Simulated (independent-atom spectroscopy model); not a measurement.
# NdSi₂: photoelectron survey

Material: NdSi₂, density 5.81 g/cm³ (from a cell in the Crystallography Open Database). Simulated survey. Each area is atoms × Dirac-Hartree-Slater cross section × dipole angular factor (unpolarised light) × TPP-2M mean free path, with flat transmission and tabulated elemental binding energies, so there are no chemical shifts. The TPP-2M gap parameter is set to 0, which shortens the paths if the solid is an insulator. Listed are full shells bound by more than 14 eV, with kinetic energy above 150 eV and area above 1 % of the strongest (a doublet is listed only if both partners pass the cuts on binding and kinetic energy, and then whole if its stronger partner passes 1 %); Auger lines and the 2s levels of N, O and F are left out, and shallow levels are bands in real solids.

Conditions: photon energy 1486.7 eV, 90° between source and analyser.

| binding energy (eV) | assignment | relative intensity |
| --- | --- | --- |
| 21.1 | Nd 5p | 5.1 |
| 37.5 | Nd 5s | 1.8 |
| 99.2 | Si 2p3/2 | 6.5 |
| 99.8 | Si 2p1/2 | 3.3 |
| 120.5 | Nd 4d | 51.0 |
| 149.7 | Si 2s | 13.4 |
| 224.6 | Nd 4p3/2 | 21.0 |
| 243.3 | Nd 4p1/2 | 9.9 |
| 319.2 | Nd 4s | 8.5 |
| 980.4 | Nd 3d5/2 | 100.0 |
| 1003.3 | Nd 3d3/2 | 66.3 |

Task: How do the shares of the listed intensity compare with the atomic fractions?

Result: Nd: 91.9 % of the intensity, 33.3 % of the atoms; Si: 8.1 % of the intensity, 66.7 % of the atoms. Subshell cross sections and mean free paths differ from peak to peak.
